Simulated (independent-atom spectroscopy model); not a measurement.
**X-ray reflectivity of Cr / LiF / ZrN / Si**

Simulated: specular X-ray reflectivity by Parratt recursion with Névot-Croce roughness and Henke factors; no beam divergence or background; θ is the grazing angle of incidence, not 2θ. Photon energy 17479.3 eV; layers from the top.

| layer | density (g/cm³) | thickness (nm) | roughness of its top (nm) |
| --- | --- | --- | --- |
| Cr | 6.52 | 35.3 | 0.48 |
| LiF | 2.41 | 8.25 | 0.39 |
| ZrN | 6.27 | 2.54 | 0.2 |
| Si | 2.33 | substrate | 0.59 |

(θ (°), log₁₀ R): (0.060, -0.01), (0.070, -0.01), (0.080, -0.01), (0.090, -0.01), (0.100, -0.02), (0.110, -0.02), (0.120, -0.02), (0.130, -0.03), (0.140, -0.04), (0.150, -0.05), (0.160, -0.08), (0.170, -0.36), (0.180, -0.60), (0.190, -0.59), (0.200, -2.70), (0.210, -0.91), (0.220, -0.92), (0.230, -1.83), (0.240, -1.78), (0.250, -1.34), (0.260, -1.62), (0.270, -2.23), (0.280, -1.98), (0.290, -2.08), (0.300, -2.46), (0.310, -2.00), (0.320, -1.85), (0.330, -2.25), (0.340, -3.89), (0.350, -2.10), (0.360, -1.83), (0.370, -2.03), (0.380, -2.91), (0.390, -2.59), (0.400, -2.08), (0.410, -2.10), (0.420, -2.60), (0.430, -3.99), (0.440, -2.69), (0.450, -2.48), (0.460, -2.76), (0.470, -3.64), (0.480, -3.34), (0.490, -3.05), (0.500, -3.34), (0.510, -3.74), (0.520, -3.12), (0.530, -2.94), (0.540, -3.22), (0.550, -4.84)

The reflectivity stays below one half from 0.17° on. Away from its ends the grid shows 9 minima deeper than 0.02 in log₁₀ R, and log₁₀ R is -4.8 at 0.55°.
